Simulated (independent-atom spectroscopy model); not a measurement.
# Ion backscattering of Nd₂GaNi₂

Material: Nd₂GaNi₂, density 8.059 g/cm³ (from a DFT-relaxed cell). Simulated ion backscattering from a thin film (Rutherford cross sections with L'Ecuyer screening, mean atomic weights, no energy loss or resonances); ideal resolution, and atoms about as light as the ion give no peak.

Conditions: 3 MeV ⁷Li ions, scattering angle 170°.

| energy (keV) | assignment | relative intensity | kinematic factor | cross section (b/sr) |
| --- | --- | --- | --- | --- |
| 1862 | Ni | 21.4 | 0.6208 | 0.998 |
| 2009 | Ga | 13.2 | 0.6698 | 1.23 |
| 2473 | Nd | 100.0 | 0.8243 | 4.66 |
